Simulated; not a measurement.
LaN:
Space group P4/nmm, origin choice 1 (No. 129); a = b = 4.443 Å, c = 3.697 Å, α = β = γ = 90.00°

| atom | site | symmetry | x | y | z |
|---|---|---|---|---|---|
| La | 2c | 4mm | 0.5000 | 0.0000 | 0.2684 |
| N | 2a | -4m2 | 0.0000 | 0.0000 | 0.0000 |

Relaxed at zero pressure with r²SCAN in a plane-wave PAW code.

**Question.** The volume is lowered by 3 % and shape and atoms relax at that volume. What pressure results, and how do the axes share the change?

**Answer.** 1.7 GPa; a -0.5 %, b -0.5 %, c -1.9 %; the energy rises by 3 meV/atom.

**Question.** The gap sampled on the k-mesh is 1.88 eV before. And after?

**Answer.** 1.72 eV.

**Question.** Give the new structure.

**Answer.** 
Space group P4/nmm, origin choice 1 (No. 129); a = 4.4196 Å, b = 4.4196 Å, c = 3.6251 Å, α = 90.00°, β = 90.00°, γ = 90.00°

| atom | site | symmetry | x | y | z |
|---|---|---|---|---|---|
| La | 2c | 4mm | 0.5000 | 0.0000 | 0.2770 |
| N | 2a | -4m2 | 0.0000 | 0.0000 | 0.0000 |

The phase is kept; no other phase was compared at this pressure.

The first step of the workflow began from a Materials Project structure, measured or hypothetical; the Crystallography Open Database copy checked does not list it. COD files the formula under space group No. 225. Its standing as an ambient phase is unchecked. Symmetry was held in the r²SCAN relaxation. At this level the phase is mechanically unstable. Spin–orbit coupling is left out wherever it is not named.

Potentials: the later of the program's two PAW sets.
